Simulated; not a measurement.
Consider the following.

Ni:
```
CELL_PARAMETERS angstrom
      0.00000     1.72856     1.72856
      1.72856     0.00000     1.72856
      1.72856     1.72856     0.00000
ATOMIC_POSITIONS crystal
  Ni 0.00000 0.00000 0.00000
```

This is the PBEsol-relaxed structure.

Question: All from plane-wave PAW PBEsol, unless another level is named. Give the Debye temperature from the elastic constants.

Answer: 490 K.

Question: And the elastic constants (relaxed ions, GPa)?

Answer: C11 = 306, C12 = 199, C44 = 144.

Space group Fm-3m (fcc (Cu type)). The PBEsol relaxation kept the symmetry of its start. The workflow began spin-polarised and lost its moments. Textbook magnetic order: ferromagnetic. As this level gives no gap, shear constants depend on the k-mesh and smearing (Fermi–Dirac, 0.1 eV here). On the denser mesh and wider smearing of the elastic run this cell carries a stress of 0.6 GPa.

Potentials: the earlier of the program's two PAW sets. The files were generated under PBE; for other functionals the program regenerates the frozen cores, and for LDA and PBEsol the local potential too.
